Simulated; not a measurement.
# SrLiSbS₃: field gradients at two levels of theory

Cell: a measured structure from the Crystallography Open Database (COD) whose atoms were relaxed with PBE, the cell held.

Space group P2_1/c (No. 14); a = 5.9300, b = 12.3260, c = 7.9410 Å, β = 90.31°.

| site | Wyckoff | site symmetry | x | y | z |
| --- | --- | --- | --- | --- | --- |
| Li | 4e | 1 | 0.2380 | 0.7305 | 0.3547 |
| Sr | 4e | 1 | 0.7540 | 0.5756 | 0.1493 |
| Sb | 4e | 1 | 0.7321 | 0.9070 | 0.1465 |
| S13 | 4e | 1 | 0.3212 | 0.8795 | 0.1332 |
| S17 | 4e | 1 | 0.8137 | 0.7682 | 0.3676 |
| S21 | 4e | 1 | 0.7423 | 0.0676 | 0.3442 |

One atom of each set is listed.

First run. All values are calculated (DFT, PBE, plane waves and PAW, scalar-relativistic, 420 eV cutoff, Γ-centred 5×3×4 k-points, Fermi–Dirac smearing 0.02 eV), not measured.

| site | V_zz (10²¹ V/m²) | η |
| --- | --- | --- |
| Li | -0.084 | 0.85 |
| Sr | -2.84 | 0.57 |
| Sb | -19.45 | 0.36 |
| S13 | 13.85 | 0.10 |
| S17 | 13.64 | 0.05 |
| S21 | 11.98 | 0.05 |

Second run. The same atoms and settings, except that the functional is r2SCAN and the cutoff is 500 eV.

(1) Given the first result, estimate the second.

Results:

(1) 

```csv
site,V_zz,η,change of V_zz
Li,-0.078,0.84,+0.01
Sr,-2.97,0.54,-0.13
Sb,-21.7,0.35,-2.22
S13,14.21,0.08,+0.36
S17,13.91,0.06,+0.27
S21,12.27,0.05,+0.29
```

The largest change of V_zz is on Sb, from -19.45 to -21.7. In per cent, |V_zz| changes by +5 on Sr, +11 on Sb, +2 to +3 on S (all sites that start above 0.5).

Without spin–orbit coupling (the program notes it for Sb and Sr) the gradients can shift by some per cent, and by up to a factor of two, as the program warns. With these PAW files V_zz is typically within 2 to 3 % of all-electron values, but misses above 10 % occur on Li, Sb.
For the second run: The largest force is 0.3 eV/Å, so the atoms aren't at the calculated equilibrium and relaxing them would move these values.

Timing: of two timed runs behind this (inputs of 24 atoms), the shorter took 3.4 min of wall time and the longer 7.2 min, on 1 to 2 threads of Arm Neoverse V1. Launch command of the longer: `dft run input.yaml --threads 1 --pin off --max-ram 3072MiB --backend cpu --events-out ev --progress --plain --runs-dir out`. The hosts were shared with other jobs. The program was a development build.
